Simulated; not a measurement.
GeF2 and its competing phases

Computed with an electronic-structure code, DFT PBE, scalar-relativistic, plane waves, PAW. Settings: cutoff 420 eV, Γ-centred meshes spaced at most about 0.3 Å⁻¹ (2π included), Gaussian smearing. No spin polarisation.

Energies over the elements count from the elements' standard structures at the same level (F₂ as a molecule), with no fitted energy shifts.

These are static total energies at zero pressure. No dispersion correction is applied, so the spacing and binding between layers, chains or molecules are poorly described (P2_12_12_1), and this can change margins and order among such cells.

The competitors are the elements and 5 reference phases of this chemical system (from databases or known types: Ge3F8, Ge5F12, Ge7F16, GeF2, GeF4), relaxed at the same level; other known phases may be missing.

The candidate was reached from: fluorite type (Fm-3m).

```
CELL_PARAMETERS angstrom
0.00000 2.77077 2.77077
2.77077 0.00000 2.77077
2.77077 2.77077 0.00000
ATOMIC_POSITIONS crystal
Ge 0.00000 0.00000 0.00000
F 0.25000 0.25000 0.25000
F 0.75000 0.75000 0.75000
```

Q: Where does it stand against these competitors?

A: Not the lowest form: another structure of the same formula lies lower. Its formation energy is -1.902 eV/atom. The lowest competing phase at this composition is this:

```tsv
phase	space group	source	share of atoms	ΔE_f (eV/atom)
GeF2	P2_12_12_1 (No. 19)	COD	1.0000	-2.095
```

The candidate lies 193 meV/atom above this phase (192 meV/atom from unrounded values). The candidate matches no cell in the subsets of the Crystallography Open Database and the Materials Project at hand. Checks: imaginary modes on a 2×2×2 q mesh (to 129i cm⁻¹). So it is a saddle point, neither stable nor metastable. It has the fluorite type.
